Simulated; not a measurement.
A run. Input:

Input:
```yaml
crystal:
  lattice:
    - [0.0, 4.8540709262, 4.8540709262]
    - [4.8540709262, 0.0, 4.8540709262]
    - [4.8540709262, 4.8540709262, 0.0]
  atoms:
    - { symbol: Cu, position: [0.5, 0.5, 0.5] }
    - { symbol: Cu, position: [0.75, 0.75, 0.75] }
    - { symbol: Ir, position: [0.125, 0.125, 0.125] }
    - { symbol: Ir, position: [0.625, 0.125, 0.125] }
    - { symbol: Ir, position: [0.125, 0.125, 0.625] }
    - { symbol: Ir, position: [0.125, 0.625, 0.125] }
    - { symbol: S, position: [0.884165808, 0.884165808, 0.884165808] }
    - { symbol: S, position: [0.9024974239, 0.365834192, 0.365834192] }
    - { symbol: S, position: [0.884165808, 0.884165808, 0.3475025761] }
    - { symbol: S, position: [0.365834192, 0.9024974239, 0.365834192] }
    - { symbol: S, position: [0.3475025761, 0.884165808, 0.884165808] }
    - { symbol: S, position: [0.365834192, 0.365834192, 0.365834192] }
    - { symbol: S, position: [0.884165808, 0.3475025761, 0.884165808] }
    - { symbol: S, position: [0.365834192, 0.365834192, 0.9024974239] }
kpoints:
  mp_grid: { grid: [8, 8, 8] }
  band_path:
    path:
      - [[0.0, 0.0, 0.0], [0.5, 0.0, 0.5], [0.625, 0.25, 0.625]]  # Γ-X-U
      - [[0.375, 0.375, 0.75], [0.0, 0.0, 0.0], [0.5, 0.5, 0.5], [0.5, 0.25, 0.75], [0.5, 0.0, 0.5]]  # K-Γ-L-W-X
    npoints: 10
basis: { xc_grid: 2 }
hamiltonian:
  xc: lda
  pseudopotentials: { kind: paw }
scf:
  n_extra_bands: 28
  convergence: { dr2_threshold: 0.0000000001 }
  occupations: { method: gaussian, width: 0.05 }
checkpoint: { write: metal.run }
output:
  forces: true
  stress: true
  eigenvalues: true
  cutoff_correction: 700 eV
  dos:
    e_range: [-15.0, 12.0]
    de: 0.05
    nscf_kmesh: { grid: [11, 11, 11] }
    projected: { site_lists: { cell: [Cu, Ir, S] } }
```

Output (shortened):

```
Pseudopotential: Cu, paw, valence charge 19
Pseudopotential: Ir, paw, valence charge 17
Pseudopotential: S, paw, valence charge 6
Functional definition: SPW92
Crystal: 14 atoms, lattice volume = 228.743 Å³
Basis set: ecut = 420 eV, 4477 PW (Γ), exchange–correlation on 96×96×96 points (8 copies of the dense FFT grid, shifted against one another)
Bands: 105, of which v1, the nominal top of the filled ones, is band 77 counted from 1 (76 counted from 0)
Symmetry: 48 space group operations
Space group: Fd-3m (ITA 227), of the structure as read, at distance tolerance 6.1e-5 Å
k-points: 29 of 512
SCF iter   1: F=—  HF=-66727.659112 eV  |F-HF|=—  |Δ(HF+E_count)|=         —  Δρ=1.09e-2  dr2=2.09e-1  ethr=1.77e-3  ⟨swp⟩=5.2  Hψ=11587  notcnv=0  defer=243
preconditioner: auto → LDOS
SCF iter   2: F=—  HF=-66727.655906 eV  |F-HF|=—  |Δ(HF+E_count)|=   3.21e-3  Δρ=1.04e-2  dr2=1.29e-1  ethr=1.36e-4  ⟨swp⟩=2.0  Hψ=6009  notcnv=0  defer=545
SCF iter   3: F=—  HF=-66727.625710 eV  |F-HF|=—  |Δ(HF+E_count)|=   3.02e-2  Δρ=5.07e-3  dr2=3.51e-2  ethr=8.35e-5  ⟨swp⟩=2.0  Hψ=5000  notcnv=0  defer=545
SCF iter   4: F=—  HF=-66727.619683 eV  |F-HF|=—  |Δ(HF+E_count)|=   6.03e-3  Δρ=2.01e-3  dr2=6.60e-3  ethr=2.28e-5  ⟨swp⟩=2.0  Hψ=3617  notcnv=0  defer=541
SCF iter   5: F=—  HF=-66727.618795 eV  |F-HF|=—  |Δ(HF+E_count)|=   8.88e-4  Δρ=7.81e-4  dr2=9.89e-4  ethr=4.28e-6  ⟨swp⟩=2.0  Hψ=2826  notcnv=0  defer=541
SCF iter   6: F=—  HF=-66727.618653 eV  |F-HF|=—  |Δ(HF+E_count)|=   1.41e-4  Δρ=1.16e-4  dr2=2.47e-5  ethr=6.42e-7  ⟨swp⟩=2.0  Hψ=3072  notcnv=0  defer=541
SCF iter   7: F=—  HF=-66727.618639 eV  |F-HF|=—  |Δ(HF+E_count)|=   1.48e-5  Δρ=2.34e-5  dr2=5.19e-7  ethr=1.61e-8  ⟨swp⟩=2.0  Hψ=3276  notcnv=0  defer=541
SCF iter   8: F=—  HF=-66727.618373 eV  |F-HF|=—  |Δ(HF+E_count)|=   2.65e-4  Δρ=6.73e-6  dr2=7.84e-8  ethr=3.37e-10  ⟨swp⟩=2.1  Hψ=3488  notcnv=0  defer=541
SCF iter  10: F=-66727.618373 eV  HF=-66727.618373 eV  |F-HF|=2.91e-11  |Δ(HF+E_count)|=  2.18e-10  Δρ=6.58e-8  dr2=3.21e-12  ethr=1.00e-12  ⟨swp⟩=11.2  Hψ=16518  notcnv=0
SCF 1 converged in 10 iterations: F = -66727.618373 eV  dr2 = 3.21e-12
NSCF: frozen V_eff on 62 k-points
NSCF: frozen V_eff on 56 k-points
SCF converged after 10 iterations
Free energy (F): -66727.618373 eV
Harris-Foulkes:  -66727.618373 eV  (|F-HF|=2.91e-11)
Internal energy: -66727.611836 eV  (E = F + TS)
E sigma→0 (E₀):  -66727.615105 eV
Entropy (-TS):   -0.006537 eV (-0.467 meV/atom)
Estimated correction to a cutoff of 700 eV: -0.021952 eV
Fermi energy:    12.247293 eV
--- Per-component energies (eV) ---
  E_band       = -1849.657833
  E_kinetic    = 3977.063285
  E_local      = -19312.782233  (includes V_loc(G=0)·N_el)
  E_nonlocal   = 1347.380884
  E_hartree    = 8094.274458
  E_xc         = -2020.957212
  E_vxc        = -2142.001669  (∫ρ·V_xc dr)
  E_paw        = -43554.545833  (= ΣΔE_a)
  E_vpaw       = -1907.867665  (= ΣTr[D̂ρ^β])
  E_aug_tail   = 0.000591  (compensation charges beyond the density's cutoff)
  E_ewald      = -15261.817085
  E_core_change = 3.771309  (= ΣΔE_core)
  E_smearing   = -0.006537  (= −TS)
  E_closure    = 0.000000  (closes the sum)
  Σ components = -66727.618373   (vs F -66727.618373, Δ=0.00e0)
  [band-id]    e_kinetic+e_local+e_nonlocal+2·e_hartree+e_vxc+e_vpaw+e_augmentation_tail = -1849.657890   (vs E_band -1849.657833, Δ=-5.69e-5)
--- Forces (eV/Å), atoms counted from 1 ---
  atom   1  Cu     0.00000000     0.00000000     0.00000000
  atom   2  Cu     0.00000000     0.00000000     0.00000000
  atom   3  Ir     0.00000000     0.00000000     0.00000000
  atom   4  Ir     0.00000000     0.00000000     0.00000000
  atom   5  Ir     0.00000000     0.00000000     0.00000000
  atom   6  Ir     0.00000000     0.00000000     0.00000000
  atom   7  S     -0.00002039    -0.00002039    -0.00002039
  atom   8  S      0.00002039    -0.00002039    -0.00002039
  atom   9  S      0.00002039     0.00002039    -0.00002039
  atom  10  S     -0.00002039     0.00002039    -0.00002039
  atom  11  S     -0.00002039     0.00002039     0.00002039
  atom  12  S      0.00002039     0.00002039     0.00002039
  atom  13  S      0.00002039    -0.00002039     0.00002039
  atom  14  S     -0.00002039    -0.00002039     0.00002039
  max |Σ_I F_I| component: 1.60e-17 eV/Å
--- Stress (GPa, compression-positive) ---
        0.005197       0.000000       0.000000
        0.000000       0.005197       0.000000
        0.000000       0.000000       0.005197
  P = ⅓ Tr σ = 0.0052 GPa (0.052 kbar)
--- Band table (eV; the first three rows and the last of 29) ---
  k-point 0: bands = ["-99.3862", "-99.3861", "-79.9432", "-79.9419", "-79.9419", "-79.9419", "-57.2087", "-57.2087", "-57.2087", "-57.2087", "-57.2087", "-57.2087", "-36.8476", "-36.8476", "-36.8476", "-36.8451", "-36.8451", "-36.8271", "-36.8271", …
  k-point 1: bands = ["-99.3861", "-99.3861", "-79.9432", "-79.9419", "-79.9419", "-79.9419", "-57.2087", "-57.2087", "-57.2087", "-57.2087", "-57.2087", "-57.2087", "-36.8474", "-36.8472", "-36.8472", "-36.8448", "-36.8448", "-36.8278", "-36.8278", …
  k-point 2: bands = ["-99.3861", "-99.3861", "-79.9431", "-79.9420", "-79.9419", "-79.9419", "-57.2087", "-57.2087", "-57.2087", "-57.2087", "-57.2087", "-57.2087", "-36.8469", "-36.8465", "-36.8465", "-36.8433", "-36.8433", "-36.8296", "-36.8296", …
  k-point 28: bands = ["-99.3861", "-99.3861", "-79.9425", "-79.9425", "-79.9419", "-79.9419", "-57.2087", "-57.2087", "-57.2087", "-57.2087", "-57.2087", "-57.2087", "-36.8454", "-36.8454", "-36.8413", "-36.8413", "-36.8367", "-36.8367", "-36.8319", …
```

Cost: about 2.9 core-minutes (a rough figure) on shared cores.

The workflow started from an entry of the Crystallography Open Database (COD, 295 K), which files this formula under 2 space groups. Whether it is the stable phase at ambient conditions was not checked. The LDA relaxation kept the symmetry of its start; of distortions, only those at the zone centre were tested. The run is not spin-polarised. Spin–orbit coupling is left out wherever it is not named.

Potentials: the later of the program's two PAW sets.

The program is a plane-wave DFT code.
